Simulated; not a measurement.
**rocksalt-structured AcS**

Method: PBE, scalar-relativistic; no spin polarisation; PAW, 600 eV, 10×10×10 k-mesh, Gaussian smearing of 0.05 eV. The datasets are the program's generated set soft_2.

```
Ac S
1.0
     0.00000    3.04548    3.04548
     3.04548    0.00000    3.04548
     3.04548    3.04548    0.00000
Ac S
1 1
Direct
  0.50000 0.50000 0.50000
  0.00000 0.00000 0.00000
```

The start was a prototype's sites filled with these elements, not a measured cell.

The cell is relaxed to zero pressure at this level.

The cell has space group Fm-3m (read at 0.01 Å). In it the stress is 0.00, 0.00, 0.00, 0.00, 0.00, 0.00 GPa and the largest force component 0.000 eV/Å. Each change below starts from this cell, without further relaxation. Stress is in GPa, positive in compression, in the order xx, yy, zz, yz, xz, xy; energies are counted from the cell above and are free energies with the smearing's entropy, which match forces and stress in a metal.

Q: What happens when atom 1 (Ac) is moved by 0.20 Å along x?

A: The energy changes by 118.6 meV per cell, and the force on it along the shift is -1.210 eV/Å (−F/u = 6.05 eV/Å²). Stress: 2.92, 0.09, 0.09, 0.00, 0.00, 0.00.
| atom | Fx (eV/Å) | Fy | Fz |
| --- | --- | --- | --- |
| Ac1 | -1.210 | 0.000 | 0.000 |
| S2 | 1.210 | 0.000 | 0.000 |
In a harmonic crystal the energy would rise by −½F·u = ½ × 6.05 × 0.20² eV = 121.0 meV, which matches.

Q: What happens when atom 2 (S) is moved by 0.08 Å along y?

A: The energy changes by 18.5 meV per cell, and the force on it along the shift is -0.465 eV/Å (−F/u = 5.81 eV/Å²). Stress: 0.01, 0.48, 0.01, 0.00, 0.00, 0.00.
```
atom  Fx (eV/Å)      Fy     Fz
 Ac1      0.000   0.465  0.000
  S2      0.000  -0.465  0.000
```
In a harmonic crystal the energy would rise by −½F·u = ½ × 5.81 × 0.08² eV = 18.6 meV, which matches.

Q: What stress follows from an engineering strain of 2 % in yy, atoms carried along?

A: -0.34, -3.29, -0.34, 0.00, 0.00, 0.00 GPa; the energy changes by 12.1 meV per cell.
The change of the stress over the strain gives a clamped-atom stiffness of about 164 GPa for this component, a secant value that lies under the elastic constant in tension and over it in compression, by several per cent for each per cent of strain.
In a harmonic crystal the energy would rise by V(½Cε² − σ₀ε), with σ₀ the stress of the unstrained cell, = 11.6 meV, close to the run's value; the rest has the sign of the anharmonic part, which a secant stiffness overstates.

Q: What stress follows from an engineering strain of 1 % in yz, atoms carried along?

A: 0.00, 0.01, 0.01, -0.20, 0.00, 0.00 GPa; the energy changes by 0.3 meV per cell.
The change of the stress over the strain gives a clamped-atom stiffness of about 19.6 GPa for this component.

Q: All atoms and the cell are disturbed at random:
```
CELL_PARAMETERS angstrom
-0.02827 3.03832 3.08432
3.03437 0.02743 3.02861
3.06941 3.01765 -0.00760
ATOMIC_POSITIONS crystal
Ac 0.49224 0.50128 0.49757
S 0.00776 0.99872 0.00243
```
Give the energy change, the stress and the forces.

A: 24.2 meV per cell; stress -1.07, 2.11, -0.66, -0.34, 0.34, -0.08 GPa.
```
atom  Fx (eV/Å)      Fy      Fz
 Ac1      0.033   0.399   0.219
  S2     -0.033  -0.399  -0.219
```

Q: All atoms and the cell are disturbed at random:
```
CELL_PARAMETERS angstrom
-0.01597 3.02903 3.08222
3.02163 -0.01216 3.07841
3.04537 3.04897 -0.03591
ATOMIC_POSITIONS crystal
Ac 0.50638 0.49176 0.49570
S 0.99362 0.00824 0.00430
```
Give the energy change, the stress and the forces.

A: 27.5 meV per cell; stress 0.38, -0.23, -2.83, 0.18, 0.20, -0.01 GPa.
| atom | Fx (eV/Å) | Fy | Fz |
| --- | --- | --- | --- |
| Ac1 | 0.446 | -0.072 | 0.050 |
| S2 | -0.446 | 0.071 | -0.050 |

No spin–orbit coupling, a notable omission for heavy elements. The cell is a metal with an odd number of electrons, and spin polarisation wasn't tried.

Cost: 7 timed runs behind this (PBE single point; inputs of 2 atoms) took 6.2 to 56 s of wall time each (median 16 s), on 2 threads of Arm Neoverse V1. Launch command: `dft run input.yaml --threads 2 --pin off --max-ram 3072MiB --backend cpu --events-out ev --progress --plain --runs-dir out`. The hosts were shared with other jobs. The program was a development build.
